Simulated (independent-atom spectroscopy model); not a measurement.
## X-ray reflectivity of AlN / AlAs / V / Nb / InP

Calculated: specular X-ray reflectivity by Parratt recursion with Névot-Croce roughness and Henke factors; no beam divergence or background; θ is the grazing angle of incidence, not 2θ. Photon energy 10000 eV; layers from the top.

```tsv
layer	density (g/cm³)	thickness (nm)	roughness of its top (nm)
AlN	2.81	14.1	0.26
AlAs	3.54	5.19	0.3
V	6.09	4.75	0.28
Nb	7.48	38.9	0.76
InP	4.81	substrate	0.66
```

```csv
θ (°),log₁₀ R
0.06,0.00
0.07,0.00
0.08,0.00
0.09,0.00
0.1,0.00
0.11,-0.01
0.12,-0.01
0.13,-0.01
0.14,-0.01
0.15,-0.01
0.16,-0.01
0.17,-0.01
0.18,-0.02
0.19,-0.02
0.2,-0.03
0.21,-0.05
0.22,-0.08
0.23,-0.16
0.24,-0.23
0.25,-0.20
0.26,-0.16
0.27,-0.15
0.28,-0.17
0.29,-0.24
0.3,-0.52
0.31,-1.20
0.32,-1.29
0.33,-1.88
0.34,-2.55
0.35,-2.88
0.36,-1.74
0.37,-1.55
0.38,-1.82
0.39,-2.41
0.4,-1.92
0.41,-1.68
0.42,-1.82
0.43,-2.36
0.44,-2.64
0.45,-2.16
```

The reflectivity stays below one half from 0.3° on. Away from its ends the grid shows 4 minima deeper than 0.02 in log₁₀ R, and log₁₀ R is -2.2 at 0.45°.
